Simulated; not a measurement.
Relaxing antiCdI2-structured Ra2Sb

The computed numbers are results of PBEsol, scalar-relativistic (no spin polarisation) in a plane-wave PAW code at 600 eV, 8×8×4 k-mesh, Gaussian smearing of 0.05 eV; PAW files: the program's generated set soft_2.

The structure was built from a prototype; whether the compound forms in it isn't claimed.

The first cell:

```
Ra Sb
1.0
     5.13010    0.00000    0.00000
    -2.56505    4.44280    0.00000
     0.00000    0.00000    8.40300
Ra Sb
2 1
Direct
  0.33333 0.66667 0.23378
  0.66667 0.33333 0.76622
  0.00000 0.00000 0.00000
```

The runs in order:

```csv
run,level,k-mesh,kind,V (Å³/atom),P (GPa),E − E(final) (meV/atom),gap on the mesh (eV)
1,PBEsol,4×4×4,"shape and atoms relaxed, volume fixed",63.84,-0.2,–,metal
2,PBEsol,4×4×4,"shape and atoms relaxed, volume fixed",62.15,0.0,–,metal
3,PBEsol,8×8×4,"shape and atoms relaxed, volume fixed",62.15,0.0,0.0,metal
4,PBEsol,8×8×4,"shape and atoms relaxed, volume fixed",62.40,0.0,0.0,metal
```

The cell is relaxed to zero pressure at this level.

The final structure (symmetry read at 0.01 Å). The structure is trigonal, space group P-3m1 (No. 164). Conventional cell: a = 5.056 Å, b = 5.056 Å, c = 8.455 Å, α = 90.00°, β = 90.00°, γ = 120.00°. Ra (site symmetry 3m) has 3 Sb at 3.48 Å as nearest neighbours. Sb (site symmetry -3m) has 6 Ra at 3.48 Å as nearest neighbours. (Shells end 15 % past the nearest neighbour.)

- At the final geometry the gap, band path included, is zero (metallic).
- Against the elements' standard states, run alike and uncorrected, the formation energy is -0.62 eV/atom.
- The runs in the table took roughly 10 core-minutes.

**What lies behind the numbers.**

With 55 valence electrons in the calculation's cell and no magnetic order, the bands, two electrons each, can't all be full or empty: band theory demands a metal. A formal count (Ra²⁺, Sb³⁻) leaves 1 electron a formula unit beyond the anions' closed shells. It goes into the bands above the anion p states, which fits the metal found.

Spin–orbit coupling, which matters for such heavy elements, is left out. Spin polarisation wasn't tried.
